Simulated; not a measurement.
# CaPbI4: I jump into a vacancy

Method: DFT PBEsol, scalar-relativistic, plane waves, PAW. The runs took a 420 eV cutoff, a Γ-centred 2×2×2 mesh and Gaussian smearing (0.05 eV). Spin–orbit coupling is left out, which can shift energies with elements as heavy as these. No spin polarisation.

The perfect supercell:

```
Ca Pb I
1.0
    10.46731    0.00000    0.00000
     0.00000   10.54341    0.00000
    -5.23366   -5.27171    9.36748
Ca Pb I
4 4 16
Direct
  0.62500 0.12500 0.25000
  0.87500 0.37500 0.75000
  0.12500 0.62500 0.25000
  0.37500 0.87500 0.75000
  0.00000 0.00000 0.00000
  0.25000 0.25000 0.50000
  0.50000 0.50000 0.00000
  0.75000 0.75000 0.50000
  0.62500 0.82990 0.25000
  0.87500 0.07990 0.75000
  0.12500 0.32990 0.25000
  0.37500 0.57990 0.75000
  0.30637 0.00000 0.00000
  0.55637 0.25000 0.50000
  0.80637 0.50000 0.00000
  0.05637 0.75000 0.50000
  0.69363 0.00000 0.00000
  0.94363 0.25000 0.50000
  0.19363 0.50000 0.00000
  0.44363 0.75000 0.50000
  0.62500 0.42010 0.25000
  0.87500 0.67010 0.75000
  0.12500 0.92010 0.25000
  0.37500 0.17010 0.75000
```

Atom 13 (I) is removed, leaving a vacancy of charge +1 (uniform background), and atom 17 jumps 4.05 Å into it. The vacancy and the half-way point are each relaxed at fixed cell, keeping their symmetry. The supercell is small.

Problem. How high does the half-way point lie?

Solution. 0.78 eV above the relaxed vacancy, with the jumping atom 0.00 Å off the straight line, where the cell's symmetry pins it, so a bent path, which could be lower, wasn't tried. This is the barrier if that point is a first-order saddle, which wasn't checked.

Cost: 2 runs of about 19 core-minutes in all, on Intel Xeon Platinum 8488C (Sapphire Rapids) (shared hosts).